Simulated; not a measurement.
CaCd2Sb2 in space group P-3m1 (No. 164; Ca on 1a, Cd on 2d, Sb on 2d) under volume change, DFT-r²SCAN with PAW potentials, shape and atoms relaxed at each volume.

```
V (Å³/atom)  E − E(relaxed) (meV/atom)  P (GPa)  gap on the k-mesh (eV)
-----------  -------------------------  -------  ----------------------
26.341                             [?]      [?]                     [?]
27.209                            16.0     3.13                    0.67
28.078                             3.8     1.44                    0.60
28.946                             0.0     0.00                    0.54
29.814                             3.4    -1.23                    0.47
30.683                             [?]      [?]                     [?]
31.551                            27.6    -3.15                    0.35
```

**Question.** Some entries are withheld; supply them.

**Answer.** 
- 26.341, E − E(relaxed) (meV/atom): 38.2
- 26.341, P (GPa): 5.12
- 26.341, gap on the k-mesh (eV): 0.69
- 30.683, E − E(relaxed) (meV/atom): 12.9
- 30.683, P (GPa): -2.27
- 30.683, gap on the k-mesh (eV): 0.41

**Question.** What does a third-order Birch–Murnaghan fit give for V₀, B₀ and B′?

**Answer.** V₀ = 28.95 Å³/atom, B₀ = 44.1 GPa, B′ = 4.4.

**Question.** How does the gap respond to pressure on average over the whole volume range, by a straight-line fit of the gap against ln V through all seven points?

**Answer.** dE_g/d ln V ≈ -2.0 eV, so dE_g/dP = −(dE_g/d ln V)/B₀ ≈ 45 meV/GPa (for the gap sampled on this mesh, with B₀ taken at equilibrium). The gap flattens at the smallest volume, which makes this average slope weaker than the one right around equilibrium.

The first step of the workflow began from a Materials Project structure, measured or hypothetical; the Crystallography Open Database files this formula in space group No. 164, but the cells were not matched. Whether it is the stable phase at ambient conditions was not checked. The r²SCAN relaxation kept the symmetry of its start; whether a distortion lowers the energy is not shown. Spin–orbit coupling is left out wherever it is not named.

Potentials: the later of the program's two PAW sets.
